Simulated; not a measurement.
# Data sheet: MnS (DFT)

MnS:
```xyz
4
Lattice="1.8440 1.0646 5.9883 -1.8440 1.0646 5.9883 0.0000 -2.1293 5.9883" Properties=species:S:1:pos:R:3 pbc="T T T"
Mn     0.0000     0.0000     0.0000
S      0.0000     0.0000    13.4737
Mn     0.0000     0.0000     8.9825
S      0.0000     0.0000     4.4912
```
The run is spin-polarised; directions of the spins, atom by atom: ↑ 0 ↓ 0.

Space group R-3m (No. 166), nearly rock salt; conventional cell a = b = 3.688 Å, c = 8.982 Å, α = β = 90.00°, γ = 120.00°.

Method: the unnamed program at the HSE06 level (PAW). Geometry: relaxed at this level of theory. Other levels are named where they apply.

Cell and energy:

Volume per atom: 17.63 Å³
Density: 4.10 g/cm³

Electronic structure:

* **Band gap**: 2.94 eV (indirect)
* **Valence-band maximum**: at T
* **Conduction-band minimum**: at F (3 equivalent valleys)
* **Smallest direct gap on the standard path**: 3.53 eV

Magnetism:

Magnetic order: antiferromagnetic
Net moment: 0.00 μB per atom

Charges:

- Bader charges: Mn +1.31, S -1.31 e

The cell lies within 0.08 Å of space group Fm-3m (rock salt), so the lower symmetry may be a remainder of the relaxation or due to the spin order. Symmetry was held in the HSE06 relaxation, as lowered by the spin order. Magnetic state: antiferromagnetic, chosen from 3 collinear starts compared on coarse meshes with r²SCAN (ties went to the first, and starts can fall back to one state), not a proven ground state. Other orbital occupations within this spin state were not tried. The hybrid was solved on a coarse mesh, the path and, where they were found, the r²SCAN edge points; its band edges are the extreme levels among these. Point labels and valley counts follow the cell and symmetry of the run, lower than the named group.

Potentials: the later of the program's two PAW sets.
